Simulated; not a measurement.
ScB₂ (MoSi2 or CaC2 type, I4/mmm), plane-wave PAW PBEsol, all energies at zero smearing, with the estimated change up to a 700 eV cutoff added, with one set of potentials and settings (totals compare only within such a set). Cell of 3 atoms (1 Sc, 2 B): -2415.560 eV.

```csv
element,reference phase,E (eV/atom)
Sc,"P6_3/mmc, 2 atoms in the cell",-2111.3717
B,"R-3m, 12 atoms in the cell",-152.6704
```

Formation energy per atom, worked out: (-2415.560 − 1×(-2111.3717) − 2×(-152.6704))/3 = 0.384 eV/atom (37 kJ per mol of atoms), at 0 K, without zero-point energy or fitted corrections.

The cell is a constructed one: a structure type filled with these elements; neither database checked (COD, Materials Project) lists it. COD files the formula under space group No. 191. Its standing as an ambient phase is unchecked. Symmetry was held in the PBEsol relaxation. At this level the phase is dynamically unstable (imaginary phonons). No spin polarisation was allowed. The references are the lowest solids computed at this level, not always the standard phases.

Potentials: the earlier of the program's two PAW sets. The files were generated under PBE; for other functionals the program regenerates the frozen cores, and for LDA and PBEsol the local potential too.
